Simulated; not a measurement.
**Data sheet: AlBN$_{2}$ (DFT)**

AlBN2:
```yaml
crystal:
  lattice:
    - [-2.04375, 2.04375, 3.80859]
    - [2.04375, -2.04375, 3.80859]
    - [2.04375, 2.04375, -3.80859]
  atoms:
    - { symbol: Al, position: [0.75000, 0.25000, 0.50000] }
    - { symbol: Al, position: [0.00000, 0.00000, 0.00000] }
    - { symbol: B, position: [0.25000, 0.75000, 0.50000] }
    - { symbol: B, position: [0.50000, 0.50000, 0.00000] }
    - { symbol: N, position: [0.18185, 0.12500, 0.55685] }
    - { symbol: N, position: [0.87500, 0.43185, 0.05685] }
    - { symbol: N, position: [0.56815, 0.62500, 0.44315] }
    - { symbol: N, position: [0.37500, 0.81815, 0.94315] }
```

Space group I-42d (No. 122), chalcopyrite; conventional cell a = b = 4.088 Å, c = 7.617 Å, α = β = γ = 90.00°.

Method: the unnamed program at the PBEsol level (PAW). The cell and atoms are relaxed at this level. Other levels are named where they apply.

**Cell and energy**

Volume per atom: 7.95 Å³
Density: 3.43 g/cm³
Formation energy from the elements (no fitted shifts): -1.17 eV/atom

**Electronic structure**

- Band gap = 2.69 eV (direct)
- Valence-band maximum = at Γ
- Conduction-band minimum = at Γ
- Electron effective mass = 0.35, 0.35, 0.42 mₑ (principal values)
- Hole effective mass = 0.39, 0.88, 0.88 mₑ (principal values)
- HSE06 gap on the PBEsol cell = 4.06 eV

**Mechanics**

Bulk modulus (Birch–Murnaghan fit): 268 GPa
Pressure derivative B′: 3.5
Elastic constants (relaxed ions, GPa): C11 = 487, C12 = 158, C13 = 210, C33 = 333, C44 = 256, C66 = 216
Mechanical stability: stable (all eigenvalues of C positive)
Hill bulk and shear moduli: 271 and 177 GPa
Young's modulus: 435 GPa
Poisson's ratio: 0.23
Debye temperature from the elastic constants: 1180 K
Piezoelectric stress constants (proper, relaxed ions, C/m²): e14 = e25 = -0.08, e36 = -0.95

**Dielectric response**

Electronic dielectric constant ε∞ (DFPT): 4.84 (xx = yy), 4.93 (zz)
Static dielectric constant ε0 (ions relaxed, cell fixed): 8.85 (xx = yy), 10.5 (zz)
Born charges (a third of the trace): Al +2.68, B +2.09, N -2.38 e

**Phonons**

Highest zone-centre frequency (without LO–TO term): 869 cm^-1
Zone-centre stability: no imaginary mode at Γ

The start of the workflow was typed in or built on a structure type; neither database checked (COD, Materials Project) lists it. Whether it is the stable phase at ambient conditions was not checked. The PBEsol relaxation kept the symmetry of its start. Signs of piezoelectric constants follow the polarity of the cell as given. The references are the lowest solids computed at this level, not always the standard phases (solids in place of the gases).

Potentials: the earlier of the program's two PAW sets. The files were generated under PBE; for other functionals the program regenerates the frozen cores, and for LDA and PBEsol the local potential too.
